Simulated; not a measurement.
**Question.** Li (9R (Sm type), R-3m) is relaxed with plane-wave PAW PBEsol. What lattice parameters of the conventional cell result?

**Answer.** a = 3.056 Å, c = 22.497 Å.

**Question.** Give the free coordinates with the occupied sites.

**Answer.** In one choice of origin and axes:

```tsv
atom	site	symmetry	x	y	z
Li	6c	3m	0.0000	0.0000	0.2222
Li	3a	-3m	0.0000	0.0000	0.0000
```

The workflow started from a Materials Project entry (that database holds measured and hypothetical structures alike); the Crystallography Open Database files this formula in space group No. 166, but the cells were not matched. It is not the phase usual at ambient conditions (space group No. 229). The PBEsol relaxation kept the symmetry of its start; whether a distortion lowers the energy is not shown. Axis ratios of metals converge slowly with the k-mesh, so a and c are less sure than the volume.

Potentials: the later of the program's two PAW sets.
